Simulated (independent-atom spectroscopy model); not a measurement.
## KCaNb₂O₆F: X-ray fluorescence

Material: KCaNb₂O₆F, density 4.091 g/cm³ (from a DFT-relaxed cell). Calculated with the Sherman equation for a thick sample under monochromatic light: primary fluorescence only, ideal detector. Only a fixed set of main lines is modelled (Kα, Kβ; from Sc Lℓ, Lη, Lα, Lβ1-4,6,15, Lγ1-3; from Gd Mα and Mβ, which are rough), and Siegbahn partners within 80 eV are merged at their weighted mean. Lines under 1 keV or 0.3 % are left out.

Conditions: 15 keV photons, incidence 45°, take-off 45° from the surface.

```tsv
energy (keV)	assignment	relative intensity	depth (μm)
1.902	Nb Lℓ	1.5	1.8
1.996	Nb Lη	0.47	2.1
2.166	Nb Lα1,2	55.8	2.6
2.257	Nb Lβ1	20.6	2.8
2.312	Nb Lβ6	0.42	3.0
2.329	Nb Lβ3,4	12.9	3.1
2.367	Nb Lβ2,15	1.7	3.2
2.664	Nb Lγ2,3	0.86	1.4
3.313	K Kα1,2	62.4	2.1
3.590	K Kβ1,3	8.8	2.5
3.690	Ca Kα1,2	100.0	2.3
4.013	Ca Kβ1,3	15.5	2.9
```

The depth is the 1/e sampling depth of each line in this geometry.

No peak is listed for O, F: its lines are not excited, lie outside the range or fall under the cut.
